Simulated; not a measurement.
Phonons of hypothetical SiGe (space group P-6m2) at Γ, M = (0.5, 0.0, 0.0), A = (0.0, 0.0, 0.5), L = (0.5, 0.0, 0.5).

hypothetical SiGe (space group P-6m2)

```xyz
2
Lattice="3.6058 0.0000 0.0000 -1.8029 3.1227 0.0000 0.0000 0.0000 3.1598" Properties=species:S:1:pos:R:3 pbc="T T T"
Ge     0.0000     0.0000     0.0000
Si     1.8029     1.0409     1.5799
```

Calculation: PBEsol (plane waves to 420 eV, PAW, scalar-relativistic). DFPT wavenumbers on a 16×16×16 k mesh, in cm⁻¹ and rounded to 5; i marks imaginary ones, q is in fractions of the reciprocal vectors of the cell shown, and the three acoustic modes at Γ are left out. SiGe was placed on the given prototype; in this space group it isn't among the measured cells at hand, so it is a hypothetical phase, unless it forms under other conditions. SiGe was relaxed with its symmetry unable to fall.

```tsv
q	wavenumbers (cm⁻¹)
Γ	130, 250 (×2)
M = (0.5, 0.0, 0.0)	45, 50, 145, 150, 240, 250
A = (0.0, 0.0, 0.5)	100 (×2), 155, 165 (×2), 205
L = (0.5, 0.0, 0.5)	80, 100, 125, 195, 260, 260
```

The structure shows no imaginary mode at these points (lowest 45 cm⁻¹ at M = (0.5, 0.0, 0.0)); other wave vectors were not tested.

Highest mode: 260 cm⁻¹ at L = (0.5, 0.0, 0.5).
